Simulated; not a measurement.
A run. Input:

Input:
```yaml
crystal:
  lattice:
    - [3.1668463459, 0.0, 0.0]
    - [-1.583423173, 2.7425693855, 0.0]
    - [0.0, 0.0, 3.5520841073]
  atoms:
    - { symbol: Zr, position: [0.0, 0.0, 0.0] }
    - { symbol: B, position: [0.3333333333, 0.6666666667, 0.5] }
    - { symbol: B, position: [0.6666666667, 0.3333333333, 0.5] }
kpoints:
  mp_grid: { grid: [15, 15, 12] }
hamiltonian:
  xc: r2scan
  pseudopotentials: { kind: paw }
scf:
  occupations: { method: gaussian, width: 0.05 }
relax:
  f_tol: 0.01
  max_steps: 60
  cell: { stress_tol: 0.03 }
output: { eigenvalues: true }
```

Output (shortened):

```
Pseudopotential: Zr, paw, valence charge 12
Pseudopotential: B, paw, valence charge 3
Functional definition: r2SCAN
Crystal: 3 atoms, lattice volume = 30.851 Å³
Basis set: ecut = 500 eV, 787 PW (Γ), exchange–correlation on 96×96×108 points (64 copies of the dense FFT grid, shifted against one another)
Bands: 13, of which v1, the nominal top of the filled ones, is band 9 counted from 1 (8 counted from 0)
Symmetry: 24 space group operations
Space group: P6/mmm (ITA 191), of the structure as read, at distance tolerance 3.1e-5 Å
k-points: 189 of 2700
SCF iter   1: F=—  HF=-4511.257669 eV  |F-HF|=—  |Δ(HF+E_count)|=         —  Δρ=6.22e-3  dr2=7.07e-3  dr2_τ=2.38e-1  ethr=1.77e-3  ⟨swp⟩=5.9  Hψ=13581  notcnv=0
preconditioner: auto → none
SCF iter   2: F=—  HF=-4511.333388 eV  |F-HF|=—  |Δ(HF+E_count)|=   7.57e-2  Δρ=4.51e-3  dr2=3.76e-3  dr2_τ=1.15e-4  ethr=3.93e-5  ⟨swp⟩=2.0  Hψ=6419  notcnv=0  defer=7
SCF iter   3: F=—  HF=-4511.334228 eV  |F-HF|=—  |Δ(HF+E_count)|=   8.41e-4  Δρ=1.55e-3  dr2=1.68e-3  dr2_τ=1.07e-4  ethr=2.09e-5  ⟨swp⟩=2.0  Hψ=4767  notcnv=0  defer=7
SCF iter   4: F=—  HF=-4511.333925 eV  |F-HF|=—  |Δ(HF+E_count)|=   3.04e-4  Δρ=2.97e-4  dr2=2.95e-5  dr2_τ=8.98e-6  ethr=9.33e-6  ⟨swp⟩=2.0  Hψ=3384  notcnv=0  defer=7
SCF iter   5: F=—  HF=-4511.333940 eV  |F-HF|=—  |Δ(HF+E_count)|=   1.53e-5  Δρ=1.25e-4  dr2=4.41e-6  dr2_τ=2.68e-7  ethr=1.64e-7  ⟨swp⟩=2.1  Hψ=3714  notcnv=0  defer=7
SCF iter   6: F=-4511.333943 eV  HF=-4511.333943 eV  |F-HF|=1.11e-7  |Δ(HF+E_count)|=   3.29e-6  Δρ=1.89e-5  dr2=8.64e-8  dr2_τ=8.05e-9  ethr=5.56e-10  ⟨swp⟩=4.3  Hψ=11759  notcnv=0
SCF 1 converged in 6 iterations: F = -4511.333943 eV  dr2 = 8.64e-8
relax step   1: F+E_penalty+E_count = -4511.33394328 eV  Δ(F+E_penalty+E_count) = +0.000e0 eV  max|allowed force component| = 1.912e-16 eV/Å  Δτ_max = 0.0000 Å  P = +0.023 GPa  Ω = 30.851 Å³  (6 SCF iters, dr2 threshold 1.00e-7 eV, accepted)
Crystal: 3 atoms, lattice volume = 30.851 Å³
iter 1 solved again at ethr=1.42e-9 eV; its pass at ethr=3.10e-3 eV (dr2=2.56e-7 eV) is discarded
SCF iter   1: F=—  HF=-4511.333944 eV  |F-HF|=—  |Δ(HF+E_count)|=         —  Δρ=3.45e-5  dr2=2.80e-7  dr2_τ=8.20e-7  ethr=1.42e-9  ⟨swp⟩=2.6  Hψ=16587  notcnv=0
preconditioner: auto → none
SCF iter   2: F=—  HF=-4511.333944 eV  |F-HF|=—  |Δ(HF+E_count)|=   8.84e-7  Δρ=1.23e-5  dr2=2.57e-8  dr2_τ=6.50e-9  ethr=1.42e-9  ⟨swp⟩=2.0  Hψ=4012  notcnv=0
SCF iter   3: F=-4511.333944 eV  HF=-4511.333944 eV  |F-HF|=8.60e-9  |Δ(HF+E_count)|=   2.18e-8  Δρ=6.54e-6  dr2=6.42e-9  dr2_τ=1.40e-9  ethr=3.76e-11  ⟨swp⟩=4.6  Hψ=8710  notcnv=0
SCF 2 converged in 3 iterations: F = -4511.333944 eV  dr2 = 6.42e-9
relax step   2: F+E_penalty+E_count = -4511.33394444 eV  Δ(F+E_penalty+E_count) = -1.165e-6 eV  max|allowed force component| = 2.159e-16 eV/Å  Δτ_max = 0.0000 Å  P = +0.014 GPa  Ω = 30.851 Å³  energy of the carried Pulay correction = -1.045e-7 eV  (3 SCF …
Crystal: 3 atoms, lattice volume = 30.853 Å³
iter 1 solved again at ethr=1.50e-10 eV; its pass at ethr=3.10e-3 eV (dr2=2.71e-8 eV) is discarded
SCF iter   1: F=—  HF=-4511.333944 eV  |F-HF|=—  |Δ(HF+E_count)|=         —  Δρ=8.17e-6  dr2=2.47e-8  dr2_τ=9.78e-8  ethr=1.50e-10  ⟨swp⟩=2.5  Hψ=16572  notcnv=0
preconditioner: auto → none
SCF iter   2: F=-4511.333944 eV  HF=-4511.333944 eV  |F-HF|=4.04e-9  |Δ(HF+E_count)|=   1.05e-7  Δρ=2.83e-6  dr2=1.43e-9  dr2_τ=2.00e-10  ethr=1.87e-11  ⟨swp⟩=3.1  Hψ=10666  notcnv=0
SCF 3 converged in 2 iterations: F = -4511.333944 eV  dr2 = 1.43e-9
relax step   3: F+E_penalty+E_count = -4511.33394382 eV  Δ(F+E_penalty+E_count) = +6.187e-7 eV  max|allowed force component| = 4.194e-16 eV/Å  Δτ_max = 0.0000 Å  P = +0.003 GPa  Ω = 30.853 Å³  energy of the carried Pulay correction = -1.034e-6 eV  (2 SCF …
Crystal: 3 atoms, lattice volume = 30.853 Å³
iter 1 solved again at ethr=3.94e-8 eV; its pass at ethr=3.10e-3 eV (dr2=7.10e-6 eV) is discarded
SCF iter   1: F=—  HF=-4511.333946 eV  |F-HF|=—  |Δ(HF+E_count)|=         —  Δρ=2.97e-6  dr2=1.49e-9  dr2_τ=2.27e-10  ethr=3.94e-8  ⟨swp⟩=3.2  Hψ=20361  notcnv=0
preconditioner: auto → none
SCF iter   2: F=—  HF=-4511.333945 eV  |F-HF|=—  |Δ(HF+E_count)|=   2.62e-7  Δρ=1.74e-6  dr2=4.63e-10  dr2_τ=3.01e-11  ethr=8.25e-12  ⟨swp⟩=3.0  Hψ=4736  notcnv=0
SCF iter   3: F=—  HF=-4511.333945 eV  |F-HF|=—  |Δ(HF+E_count)|=   1.69e-9  Δρ=5.15e-7  dr2=1.50e-10  dr2_τ=1.95e-11  ethr=2.57e-12  ⟨swp⟩=2.0  Hψ=3974  notcnv=0
SCF iter   4: F=-4511.333945 eV  HF=-4511.333945 eV  |F-HF|=4.55e-12  |Δ(HF+E_count)|=  1.91e-11  Δρ=1.44e-7  dr2=2.23e-12  dr2_τ=1.51e-12  ethr=1.00e-12  ⟨swp⟩=4.3  Hψ=11849  notcnv=0
SCF 4 converged in 4 iterations: F = -4511.333945 eV  dr2 = 2.23e-12
relax step   4: F+E_penalty+E_count = -4511.33394547 eV  Δ(F+E_penalty+E_count) = -1.644e-6 eV  max|allowed force component| = 3.577e-16 eV/Å  Δτ_max = 0.0000 Å  P = +0.003 GPa  Ω = 30.853 Å³  stress off target by 3.27e-3 GPa  SCF on the basis re-selected at …
basis re-selected at this cell: Δ(F+E_penalty+E_count) = -1.644e-6 eV, ΔP = +0.000 GPa vs the last step
the relaxation is at rest under the 24 symmetry operations that the run kept from its start: a minimum is not shown …
SCF converged after 4 iterations
Stability not checked: this state was not tested for a lower state beside it, because too few of the mixer's solves of this state at the end of the SCF gave a …
Free energy (F): -4511.333945 eV
Harris-Foulkes:  -4511.333945 eV  (|F-HF|=4.55e-12)
Internal energy: -4511.333716 eV  (E = F + TS)
E sigma→0 (E₀):  -4511.333831 eV
Entropy (-TS):   -0.000229 eV (-0.076 meV/atom)
Fermi energy:    15.856415 eV
--- Per-component energies (eV) ---
  E_band       = -38.072373
  E_kinetic    = 433.848001
  E_local      = -555.696518  (includes V_loc(G=0)·N_el)
  E_nonlocal   = 99.639954
  E_hartree    = 175.518653
  E_xc         = -221.117840
  E_vxc        = -297.144116  (∫ρ·V_xc dr)
  E_paw        = -3130.718323  (= ΣΔE_a)
  E_vpaw       = -86.053090  (= ΣTr[D̂ρ^β])
  E_aug_tail   = 0.000005  (compensation charges beyond the density's cutoff)
  E_vtau       = 16.296083  (kinetic-family band-sum trace: ∫τ·v_τ [+ j·A + Jᵃ·Aᵃ] dr)
  E_ewald      = -1312.606023
  E_core_change = -0.201626  (= ΣΔE_core)
  E_smearing   = -0.000229  (= −TS)
  E_closure    =  0.000000  (closes the sum)
  Σ components = -4511.333945   (vs F -4511.333945, Δ=0.00e0)
  [band-id]    e_kinetic+e_local+e_nonlocal+2·e_hartree+e_vxc+e_vpaw+e_augmentation_tail+e_vtau = -38.072375   (vs E_band -38.072373, Δ=-2.71e-6)
--- Forces (eV/Å), atoms counted from 1 ---
  atom   1  Zr     0.00000000     0.00000000     0.00000000
  atom   2  B      0.00000000     0.00000000     0.00000000
  atom   3  B      0.00000000     0.00000000     0.00000000
  max |Σ_I F_I| component: 3.70e-17 eV/Å
--- Stress (GPa, compression-positive) ---
        0.003273       0.000000       0.000000
        0.000000       0.003273       0.000000
        0.000000       0.000000       0.003011
  P = ⅓ Tr σ = 0.0032 GPa (0.032 kbar)
--- Band table (eV; the first three rows and the last of 189) ---
  k-point 0: bands = ["-34.5725", "-12.0679", "-11.4854", "-11.4854", "2.2245", "13.1203", "13.1203", "13.1730", "13.2001", "19.4472", "19.4472", "20.2192", "20.2192"]
  k-point 1: bands = ["-34.5712", "-12.0936", "-11.4837", "-11.4837", "2.3293", "12.2265", "13.1880", "13.1880", "14.1146", "18.8786", "18.8786", "19.9956", "19.9956"]
  k-point 2: bands = ["-34.5676", "-12.1630", "-11.4790", "-11.4790", "2.6289", "11.2434", "13.3885", "13.3885", "15.0242", "18.0155", "18.0155", "19.4042", "19.4042"]
  k-point 188: bands = ["-34.4134", "-12.1352", "-12.1192", "-12.1192", "6.4756", "6.4756", "10.5606", "12.9483", "12.9483", "20.1009", "22.0666", "22.0666", "22.6622"]
--- Relaxed structure (3 steps of the walk, 3 accepted, 1 SCFs on fresh bases) ---
  F+E_penalty+E_count = -4511.33394547 eV   max|allowed force component| = 3.577e-16 eV/Å   (the final SCF, on the basis selected at the relaxed cell)
  cell:  # Å, volume = 30.8529 Å³
    - [3.167176111602224, 2.887058420015614e-11, 0.0]
    - [-1.5835880558261146, 2.7428549708923096, 0.0]
    - [0.0, 0.0, 3.5515750333419565]
  atoms:
    - { symbol: Zr, position: [0.0, 0.0, 0.0] }
    - { symbol: B, position: [0.3333333333333333, 0.6666666666666667, 0.5] }
    - { symbol: B, position: [0.6666666666666666, 0.33333333333333337, 0.5] }
```

Cost: around 30 core-seconds (rough) on shared cores.

Symmetry was held in the r²SCAN relaxation. The run is not spin-polarised. Scalar-relativistic: spin–orbit coupling is off unless named, which matters more the heavier the elements.

Potentials: the later of the program's two PAW sets.

The program is a plane-wave DFT code.
